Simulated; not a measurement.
Input:

Input:
```yaml
crystal:
  lattice:
    - [11.2675245519, 0.0, 0.0]
    - [0.0, 3.8821889069, 0.0]
    - [0.0, 0.0, 4.543110736]
  atoms:
    - { symbol: Ge, position: [0.1281791455, 0.25, 0.1195848197] }
    - { symbol: Ge, position: [0.8718208545, 0.75, 0.8804151803] }
    - { symbol: Ge, position: [0.3718208545, 0.75, 0.6195848197] }
    - { symbol: Ge, position: [0.6281791455, 0.25, 0.3804151803] }
    - { symbol: Se, position: [0.8520767687, 0.25, 0.5015282592] }
    - { symbol: Se, position: [0.1479232313, 0.75, 0.4984717408] }
    - { symbol: Se, position: [0.6479232313, 0.75, 0.0015282592] }
    - { symbol: Se, position: [0.3520767687, 0.25, 0.9984717408] }
kpoints:
  mp_grid: { grid: [3, 7, 6] }
basis: { xc_grid: 2 }
hamiltonian:
  xc: pbe
  pseudopotentials: { kind: paw }
scf:
  occupations: { method: gaussian, width: 0.01 }
relax:
  f_tol: 0.01
  max_steps: 60
  cell: { stress_tol: 0.008 }
output: { eigenvalues: true }
```

Output (shortened):

```
Pseudopotential: Ge, paw, valence charge 14
Pseudopotential: Se, paw, valence charge 16
Functional definition: PBE
Crystal: 8 atoms, lattice volume = 198.728 Å³
Basis set: ecut = 420 eV, 3859 PW (Γ), exchange–correlation on 160×54×64 points (8 copies of the dense FFT grid, shifted against one another)
Bands: 72, of which v1, the nominal top of the filled ones, is band 60 counted from 1 (59 counted from 0)
Symmetry: 8 space group operations
Space group: Pnma (ITA 62), of the structure as read, at distance tolerance 5.8e-5 Å
k-points: 32 of 126
SCF 1 converged in 7 iterations: F = -39058.066658 eV  dr2 = 4.10e-8
relax step   1: F+E_penalty+E_count = -39058.06665832 eV  Δ(F+E_penalty+E_count) = +0.000e0 eV  max|allowed force component| = 1.657e-2 eV/Å  Δτ_max = 0.0000 Å  P = -0.058 GPa  Ω = 198.728 Å³  (7 SCF iters, dr2 threshold 1.00e-7 eV, accepted)
Crystal: 8 atoms, lattice volume = 196.400 Å³
Basis set: ecut = 420 eV, 3819 PW (Γ), exchange–correlation on 160×54×64 points (8 copies of the dense FFT grid, shifted against one another)
SCF 2 converged in 7 iterations: F = -39058.067401 eV  dr2 = 6.41e-9
relax step   2: F+E_penalty+E_count = -39058.06740148 eV  Δ(F+E_penalty+E_count) = -7.432e-4 eV  max|allowed force component| = 1.629e-2 eV/Å  Δτ_max = 0.0251 Å  P = +0.080 GPa  Ω = 196.400 Å³  energy of the carried Pulay correction = +2.529e-4 eV  (7 SCF …
Crystal: 8 atoms, lattice volume = 197.178 Å³
Basis set: ecut = 420 eV, 3839 PW (Γ), exchange–correlation on 160×54×64 points (8 copies of the dense FFT grid, shifted against one another)
SCF 3 converged in 5 iterations: F = -39058.067839 eV  dr2 = 7.63e-8
relax step   3: F+E_penalty+E_count = -39058.06783859 eV  Δ(F+E_penalty+E_count) = -4.371e-4 eV  max|allowed force component| = 7.012e-3 eV/Å  Δτ_max = 0.0121 Å  P = -0.026 GPa  Ω = 197.178 Å³  energy of the carried Pulay correction = +1.681e-4 eV  (5 SCF …
Crystal: 8 atoms, lattice volume = 197.140 Å³
SCF 4 converged in 6 iterations: F = -39058.067880 eV  dr2 = 7.83e-10
relax step   4: F+E_penalty+E_count = -39058.06787952 eV  Δ(F+E_penalty+E_count) = -4.093e-5 eV  max|allowed force component| = 1.774e-3 eV/Å  Δτ_max = 0.0034 Å  P = -0.004 GPa  Ω = 197.140 Å³  energy of the carried Pulay correction = +1.722e-4 eV  (6 SCF …
Crystal: 8 atoms, lattice volume = 197.003 Å³
SCF 5 converged in 6 iterations: F = -39058.067918 eV  dr2 = 4.60e-10
relax step   5: F+E_penalty+E_count = -39058.06791762 eV  Δ(F+E_penalty+E_count) = -3.809e-5 eV  max|allowed force component| = 1.822e-3 eV/Å  Δτ_max = 0.0032 Å  P = -0.008 GPa  Ω = 197.003 Å³  energy of the carried Pulay correction = +1.871e-4 eV  (6 SCF …
Crystal: 8 atoms, lattice volume = 196.918 Å³
Basis set: ecut = 420 eV, 3831 PW (Γ), exchange–correlation on 160×54×64 points (8 copies of the dense FFT grid, shifted against one another)
SCF 6 converged in 5 iterations: F = -39058.067927 eV  dr2 = 4.95e-10
relax step   6: F+E_penalty+E_count = -39058.06792744 eV  Δ(F+E_penalty+E_count) = -9.820e-6 eV  max|allowed force component| = 2.077e-3 eV/Å  Δτ_max = 0.0004 Å  P = +0.009 GPa  Ω = 196.918 Å³  energy of the carried Pulay correction = +1.964e-4 eV  (5 SCF …
Crystal: 8 atoms, lattice volume = 196.946 Å³
SCF 7 converged in 5 iterations: F = -39058.067927 eV  dr2 = 1.15e-10
relax step   7: F+E_penalty+E_count = -39058.06792654 eV  Δ(F+E_penalty+E_count) = +8.922e-7 eV  max|allowed force component| = 9.633e-5 eV/Å  Δτ_max = 0.0002 Å  P = +0.000 GPa  Ω = 196.946 Å³  energy of the carried Pulay correction = +1.933e-4 eV  (5 SCF …
Crystal: 8 atoms, lattice volume = 196.946 Å³
Basis set: ecut = 420 eV, 3831 PW (Γ), exchange–correlation on 150×54×64 points (8 copies of the dense FFT grid, shifted against one another)
SCF 8 converged in 6 iterations: F = -39058.067729 eV  dr2 = 2.80e-13
relax step   8: F+E_penalty+E_count = -39058.06772858 eV  Δ(F+E_penalty+E_count) = +1.980e-4 eV  max|allowed force component| = 1.005e-4 eV/Å  Δτ_max = 0.0000 Å  P = +0.000 GPa  Ω = 196.946 Å³  stress off target by 1.18e-3 GPa  SCF on the basis re-selected at …
SCF converged after 6 iterations
Stability not checked: this state was not tested for a lower state beside it, because too few of the mixer's solves of this state at the end of the SCF gave a …
Free energy (F): -39058.067729 eV
Harris-Foulkes:  -39058.067729 eV  (|F-HF|=7.28e-12)
Internal energy: -39058.067729 eV  (E = F + TS)
E sigma→0 (E₀):  -39058.067729 eV
Fermi energy:    8.080143 eV
--- Per-component energies (eV) ---
  E_band       = -2180.972205
  E_kinetic    = 908.054598
  E_local      = -19435.694151  (includes V_loc(G=0)·N_el)
  E_nonlocal   = -726.079019
  E_hartree    = 9029.602184
  E_xc         = -716.254836
  E_vxc        = -646.315138  (∫ρ·V_xc dr)
  E_paw        = -15705.211382  (= ΣΔE_a)
  E_vpaw       = -340.141667  (= ΣTr[D̂ρ^β])
  E_aug_tail   = -0.001211  (compensation charges beyond the density's cutoff)
  E_ewald      = -12412.483910
  E_smearing   =  0.000000  (= −TS)
  E_closure    =  0.000000  (closes the sum)
  Σ components = -39058.067729   (vs F -39058.067729, Δ=0.00e0)
--- Forces (eV/Å), atoms counted from 1 ---
  atom   1  Ge     0.00005048     0.00000000    -0.00002493
  atom   2  Ge    -0.00005048     0.00000000     0.00002493
  atom   3  Ge    -0.00005048     0.00000000    -0.00002493
  atom   4  Ge     0.00005048     0.00000000     0.00002493
  atom   5  Se     0.00010046     0.00000000    -0.00002592
  atom   6  Se    -0.00010046     0.00000000     0.00002592
  atom   7  Se    -0.00010046     0.00000000    -0.00002592
  atom   8  Se     0.00010046     0.00000000     0.00002592
  max |Σ_I F_I| component: 0.00e0 eV/Å
--- Stress (GPa, compression-positive) ---
        0.001178       0.000000       0.000000
        0.000000      -0.000351       0.000000
        0.000000       0.000000       0.000361
  P = ⅓ Tr σ = 0.0004 GPa (0.004 kbar)
--- Band table (eV; the first three rows and the last of 32) ---
  k-point 0: bands = ["-39.8265", "-39.8264", "-39.8264", "-39.8263", "-39.8254", "-39.8254", "-39.8252", "-39.8251", "-39.7885", "-39.7883", "-39.7883", "-39.7881", "-39.7850", "-39.7849", "-39.7849", "-39.7847", "-39.7732", "-39.7731", "-39.7728", …
  k-point 1: bands = ["-39.8265", "-39.8264", "-39.8264", "-39.8263", "-39.8254", "-39.8254", "-39.8252", "-39.8251", "-39.7885", "-39.7883", "-39.7883", "-39.7881", "-39.7850", "-39.7849", "-39.7849", "-39.7848", "-39.7731", "-39.7731", "-39.7728", …
  k-point 2: bands = ["-39.8265", "-39.8264", "-39.8264", "-39.8263", "-39.8254", "-39.8253", "-39.8252", "-39.8252", "-39.7884", "-39.7883", "-39.7883", "-39.7881", "-39.7850", "-39.7849", "-39.7848", "-39.7848", "-39.7731", "-39.7730", "-39.7729", …
  k-point 31: bands = ["-39.8265", "-39.8265", "-39.8265", "-39.8265", "-39.8249", "-39.8249", "-39.8249", "-39.8249", "-39.7883", "-39.7883", "-39.7882", "-39.7882", "-39.7850", "-39.7850", "-39.7850", "-39.7850", "-39.7728", "-39.7728", "-39.7728", …
--- Relaxed structure (7 steps of the walk, 7 accepted, 1 SCFs on fresh bases) ---
  F+E_penalty+E_count = -39058.06772858 eV   max|allowed force component| = 1.005e-4 eV/Å   (the final SCF, on the basis selected at the relaxed cell)
  cell:  # Å, volume = 196.9463 Å³
    - [11.21648060815007, 0.0, 0.0]
    - [0.0, 3.8835454967407435, 0.0]
    - [0.0, 0.0, 4.52129505064632]
  atoms:
    - { symbol: Ge, position: [0.12734098421562726, 0.25, 0.12027541347025124] }
    - { symbol: Ge, position: [0.8726590157843727, 0.7500000000000001, 0.8797245865297487] }
    - { symbol: Ge, position: [0.37265901578437277, 0.7500000000000001, 0.6202754134702512] }
    - { symbol: Ge, position: [0.6273409842156272, 0.25, 0.3797245865297487] }
    - { symbol: Se, position: [0.8527502695098836, 0.25, 0.4985290817601071] }
    - { symbol: Se, position: [0.14724973049011636, 0.7500000000000001, 0.5014709182398929] }
    - { symbol: Se, position: [0.6472497304901162, 0.7500000000000001, -0.0014709182398928754] }
    - { symbol: Se, position: [0.35275026950988353, 0.25, 1.0014709182398929] }
```

Cost: about 5 core-minutes (a rough figure) on shared cores.

The cell was relaxed with PBE under the symmetry of its start. A crystal of weakly bound layers computed without a dispersion correction: the cell and the soft elastic constants depend strongly on that. Spin–orbit coupling is left out wherever it is not named.

Potentials: the later of the program's two PAW sets.

The program is a plane-wave DFT code.
